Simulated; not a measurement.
Input deck for the program, then the block of the output on the nuclei.

The cell is a Materials Project structure (computed, not necessarily an observed phase), taken as it stands.

```yaml
crystal:
  lattice:
    - [5.2817358718, 0.0, 0.0]
    - [-0.0087690309, 5.6541227988, 0.0]
    - [-0.1032610453, -0.5909123592, 7.7466233419]
  atoms:
    - { symbol: Mg, position: [0.499633, 0.869722, 0.295253] }
    - { symbol: Nb, position: [0.003084, 0.001973, 0.020181] }
    - { symbol: Nb, position: [0.501124, 0.451196, 0.494978] }
    - { symbol: Nb, position: [0.008091, 0.990066, 0.517127] }
    - { symbol: Nb, position: [0.504665, 0.482786, 0.990469] }
    - { symbol: V, position: [0.000809, 0.597157, 0.707532], spin: 3.0 }
    - { symbol: O, position: [0.287013, 0.76015, 0.560345] }
    - { symbol: O, position: [0.130724, 0.966078, 0.275903] }
    - { symbol: O, position: [0.301544, 0.176375, 0.985095] }
    - { symbol: O, position: [0.174921, 0.292185, 0.582843] }
    - { symbol: O, position: [0.793287, 0.257826, 0.067521] }
    - { symbol: O, position: [0.409768, 0.49722, 0.26725] }
    - { symbol: O, position: [0.638171, 0.461539, 0.760829] }
    - { symbol: O, position: [0.198125, 0.653438, 0.943536] }
    - { symbol: O, position: [0.784401, 0.673959, 0.478267] }
    - { symbol: O, position: [0.693081, 0.767988, 0.082242] }
    - { symbol: O, position: [0.913146, 0.957504, 0.768314] }
    - { symbol: O, position: [0.670315, 0.139408, 0.443613] }
magnetization:
  spin_polarized: true
kpoints:
  mp_grid: { grid: [6, 6, 5] }
scf:
  occupations: { method: fermi_dirac, width: 0.05 }
hamiltonian:
  xc: pbe
  pseudopotentials: { kind: paw }
output:
  forces: true
  stress: true
  populations: true
  efg:
    quadrupole_moments_barn: { Mg: 0.1994, Nb: -0.32, V: -0.052, O: -0.02558 }
    contact_densities: true
```

```sh
dft run input.yaml --threads 2 --pin off --max-ram 5120MiB --backend cpu --events-out ev --progress --plain --runs-dir out
```

Of the output, the block on the nuclei alone is shown; the set-up, the SCF iterations, energies, forces and stress are cut. One atom of each set with nearly equal values is shown.

```
--- PAW observables at the nuclei: V_zz in 10²¹ V/m², potentials from the cell's mean, atoms counted from 1 ---
  atom   1  Mg V_zz =    +2.074334   η = 0.4163   by run symmetry: allowed   C_q = +10.0013 MHz
            electrostatic potential = -1103.796950 V   contact ρ = 7796.226219 e/Å³   contact ρ_s (e/Å³): all electrons +0.020390, valence +0.020561
  atom   2  Nb V_zz =    +2.851033   η = 0.9894   by run symmetry: allowed   C_q = -22.0601 MHz
            electrostatic potential = -6132.452628 V   contact ρ = 540930.939565 e/Å³   contact ρ_s (e/Å³): all electrons +0.071325, valence +0.095373
  atom   3  Nb V_zz =    -6.100569   η = 0.1460   by run symmetry: allowed   C_q = +47.2036 MHz
            electrostatic potential = -6132.139118 V   contact ρ = 540929.287115 e/Å³   contact ρ_s (e/Å³): all electrons -0.115509, valence -0.062271
  atom   4  Nb V_zz =    -5.012023   η = 0.8853   by run symmetry: allowed   C_q = +38.7809 MHz
            electrostatic potential = -6132.146923 V   contact ρ = 540927.522330 e/Å³   contact ρ_s (e/Å³): all electrons -0.322359, valence -0.219025
  atom   5  Nb V_zz =    +5.941140   η = 0.3183   by run symmetry: allowed   C_q = -45.9700 MHz
            electrostatic potential = -6132.373506 V   contact ρ = 540930.858453 e/Å³   contact ρ_s (e/Å³): all electrons +0.017418, valence +0.075674
  atom   6  V  V_zz =    +1.947674   η = 0.4442   by run symmetry: allowed   C_q = -2.4489 MHz
            electrostatic potential = -2690.349996 V   contact ρ = 65993.862242 e/Å³   contact ρ_s (e/Å³): all electrons -2.023247, valence +1.600033
  atom   7  O  V_zz =    -3.984532   η = 0.1474   by run symmetry: allowed   C_q = +2.4645 MHz
            electrostatic potential = -623.357185 V   contact ρ = 2157.403332 e/Å³   contact ρ_s (e/Å³): all electrons +0.010060, valence +0.031651
  atom   8  O  V_zz =    -2.728605   η = 0.9959   by run symmetry: allowed   C_q = +1.6877 MHz
            electrostatic potential = -623.629841 V   contact ρ = 2156.915761 e/Å³   contact ρ_s (e/Å³): all electrons +0.035401, valence +0.045706
  atom   9  O  V_zz =    -2.465335   η = 0.7061   by run symmetry: allowed   C_q = +1.5249 MHz
            electrostatic potential = -623.926472 V   contact ρ = 2158.253692 e/Å³   contact ρ_s (e/Å³): all electrons +0.005212, valence +0.007268
  atom  10  O  V_zz =    -2.869401   η = 0.1574   by run symmetry: allowed   C_q = +1.7748 MHz
            electrostatic potential = -623.069640 V   contact ρ = 2157.138557 e/Å³   contact ρ_s (e/Å³): all electrons +0.008095, valence +0.012815
  atom  11  O  V_zz =    -1.538382   η = 0.7859   by run symmetry: allowed   C_q = +0.9515 MHz
            electrostatic potential = -623.881059 V   contact ρ = 2158.590407 e/Å³   contact ρ_s (e/Å³): all electrons +0.023146, valence +0.032556
  atom  12  O  V_zz =    +1.781948   η = 0.9203   by run symmetry: allowed   C_q = -1.1022 MHz
            electrostatic potential = -623.598644 V   contact ρ = 2158.154344 e/Å³   contact ρ_s (e/Å³): all electrons +0.024754, valence +0.038301
  atom  13  O  V_zz =    -2.245518   η = 0.2859   by run symmetry: allowed   C_q = +1.3889 MHz
            electrostatic potential = -623.328629 V   contact ρ = 2157.370370 e/Å³   contact ρ_s (e/Å³): all electrons +0.044387, valence +0.043459
  atom  14  O  V_zz =    -3.109057   η = 0.5561   by run symmetry: allowed   C_q = +1.9230 MHz
            electrostatic potential = -623.658411 V   contact ρ = 2157.493087 e/Å³   contact ρ_s (e/Å³): all electrons +0.000906, valence -0.001632
  atom  15  O  V_zz =    -3.650875   η = 0.2317   by run symmetry: allowed   C_q = +2.2581 MHz
            electrostatic potential = -623.226377 V   contact ρ = 2157.337129 e/Å³   contact ρ_s (e/Å³): all electrons +0.042913, valence +0.047358
  atom  16  O  V_zz =    +3.027734   η = 0.6546   by run symmetry: allowed   C_q = -1.8727 MHz
            electrostatic potential = -623.970444 V   contact ρ = 2157.008695 e/Å³   contact ρ_s (e/Å³): all electrons +0.027858, valence +0.033710
  atom  17  O  V_zz =    -2.850524   η = 0.2312   by run symmetry: allowed   C_q = +1.7631 MHz
            electrostatic potential = -623.488548 V   contact ρ = 2157.582869 e/Å³   contact ρ_s (e/Å³): all electrons +0.009999, valence +0.023743
  atom  18  O  V_zz =    +2.527000   η = 0.9763   by run symmetry: allowed   C_q = -1.5630 MHz
            electrostatic potential = -623.304300 V   contact ρ = 2156.875667 e/Å³   contact ρ_s (e/Å³): all electrons +0.030353, valence +0.037779
```

The run took 6.7 min of wall time (13 min of CPU time) and 2.6 GiB at its peak, on 2 threads of Intel Xeon Platinum 8259CL CPU @ 2.50GHz (Skylake/Cascade Lake) (x86_64; 32 cores open to the job, memory cap 5.0 GiB, no GPU), a shared host with a load of 0.6 a core.

At this cell the PBE pressure is -5 GPa, so with PBE the cell would shrink if it were relaxed. The entry's cell may itself be off. The largest force is 0.5 eV/Å, so the atoms aren't at the calculated equilibrium and relaxing them would move these values. The run finds no gap above 0.1 eV (a metal, or nearly one), so the gradients can move by 10 % or more with the k-mesh. Without spin–orbit coupling (the program notes it for Nb) the gradients can shift by some per cent, and by up to a factor of two, as the program warns. Semilocal functionals can leave a metal where correlation in the d or f shell opens a gap in the real compound, and that would change the values at and beside Nb and V. All moments are parallel here, as the start or the cell imposes; many such compounds order antiparallel, where fields and spin densities carried over to other atoms largely cancel. The magnetic order is the one that the run reached from its start moments, not necessarily the measured one.
